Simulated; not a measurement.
MoPd:
```cif
data_MoPd
_chemical_formula_sum 'Pd1 Mo1'
_space_group_name_H-M_alt 'P4/mmm'
_space_group_IT_number 123
_space_group_name_Hall '-P 4 2'
_cell_length_a 2.68274
_cell_length_b 2.68274
_cell_length_c 4.08596
_cell_angle_alpha 90.000
_cell_angle_beta 90.000
_cell_angle_gamma 90.000
loop_
_atom_site_label
_atom_site_type_symbol
_atom_site_symmetry_multiplicity
_atom_site_Wyckoff_symbol
_atom_site_fract_x
_atom_site_fract_y
_atom_site_fract_z
_atom_site_occupancy
Pd1 Pd 1 a 0.00000 0.00000 0.00000 1
Mo1 Mo 1 d 0.50000 0.50000 0.50000 1
```

Relaxed at zero pressure with PBEsol (plane waves, PAW).

### Question
The volume is raised by 6 % and shape and atoms relax at that volume. What pressure results, and how do the axes share the change?

### Answer
-13.1 GPa; a 1.9 %, b 1.9 %, c 2.0 %; the energy rises by 38 meV/atom.

### Question
Give the new structure.

### Answer

Space group P4/mmm (No. 123); a = b = 2.734 Å, c = 4.170 Å, α = β = γ = 90.00°

| atom | site | symmetry | x | y | z |
|---|---|---|---|---|---|
| Pd | 1a | 4/mmm | 0.0000 | 0.0000 | 0.0000 |
| Mo | 1d | 4/mmm | 0.5000 | 0.5000 | 0.5000 |

The phase is kept; no other phase was compared at this pressure.

The start of the workflow was typed in or built on a structure type; neither database checked (COD, Materials Project) lists it. Whether it is the stable phase at ambient conditions was not checked. Symmetry was held in the PBEsol relaxation; of distortions, only those at the zone centre were tested. The run is not spin-polarised. Axis ratios of metals converge slowly with the k-mesh, so a and c are less sure than the volume.

Potentials: the earlier of the program's two PAW sets. The files were generated under PBE; for other functionals the program regenerates the frozen cores, and for LDA and PBEsol the local potential too.
